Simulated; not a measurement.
MoPt$_{2}$:
```cif
data_Mo2Pt4
_chemical_formula_sum 'Mo2 Pt4'
_space_group_name_H-M_alt 'Immm'
_space_group_IT_number 71
_space_group_name_Hall '-I 2 2'
_cell_length_a 2.77841
_cell_length_b 3.97474
_cell_length_c 8.36082
_cell_angle_alpha 90.000
_cell_angle_beta 90.000
_cell_angle_gamma 90.000
loop_
_atom_site_label
_atom_site_type_symbol
_atom_site_symmetry_multiplicity
_atom_site_Wyckoff_symbol
_atom_site_fract_x
_atom_site_fract_y
_atom_site_fract_z
_atom_site_occupancy
Mo1 Mo 2 a 0.00000 0.00000 0.00000 1
Pt1 Pt 4 i 0.00000 0.00000 0.33682 1
```
(The calculation used a cell of 3 atoms; values per cell refer to that cell.)

Relaxed at zero pressure with the unnamed program at the PBE level (PAW).

Task: The volume is raised by 6 % and shape and atoms relax at that volume. What pressure results, and how do the axes share the change?

Result: -13.6 GPa; a 2.1 %, b 1.7 %, c 2.0 %; the energy rises by 42 meV/atom.

Task: Give the new structure.

Result: 
Space group Immm (No. 71); a = 2.8364 Å, b = 4.0443 Å, c = 8.5320 Å, α = β = γ = 90.00°

```json
[
 {"atom": "Mo", "site": "2a", "symmetry": "mmm", "x": "0.0000", "y": "0.0000", "z": "0.0000"},
 {"atom": "Pt", "site": "4i", "symmetry": "mm2", "x": "0.0000", "y": "0.0000", "z": "0.3376"}
]
```

The phase is kept; no other phase was compared at this pressure.

The first step of the workflow began from a Materials Project structure, measured or hypothetical; the Crystallography Open Database files this formula in space group No. 71, but the cells were not matched. Whether it is the stable phase at ambient conditions was not checked. The PBE relaxation kept the symmetry of its start; of distortions, only those at the zone centre were tested. No spin polarisation was allowed. Axis ratios of metals converge slowly with the k-mesh, so a and c are less sure than the volume. Scalar-relativistic: spin–orbit coupling is off unless named, which matters more the heavier the elements.

Potentials: the later of the program's two PAW sets.
